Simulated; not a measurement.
Here is the system:

NbGa3:
```
CELL_PARAMETERS angstrom
     -1.91241     1.91241     4.40078
      1.91241    -1.91241     4.40078
      1.91241     1.91241    -4.40078
ATOMIC_POSITIONS crystal
  Nb 0.00000 0.00000 0.00000
  Ga 0.50000 0.50000 0.00000
  Ga 0.75000 0.25000 0.50000
  Ga 0.25000 0.75000 0.50000
```

This is the PBE-relaxed structure.

### Question
All from the unnamed program at the PBE level (PAW), unless another level is named. Estimate the formation energy from the elements (no fitted shifts).

### Answer
-0.30 eV/atom.

### Question
And the density of states at the Fermi level?

### Answer
0.18 states/eV per atom (mean over ±0.08 eV).

Space group I4/mmm. The workflow started from a Materials Project entry (that database holds measured and hypothetical structures alike); the Crystallography Open Database files this formula in space group No. 139, but the cells were not matched. Its standing as an ambient phase is unchecked. The cell was relaxed with PBE under the symmetry of its start; its stability against distortions is not shown here. The run is not spin-polarised. The references are the lowest solids computed at this level, not always the standard phases. Spin–orbit coupling is left out wherever it is not named.

Potentials: the earlier of the program's two PAW sets.
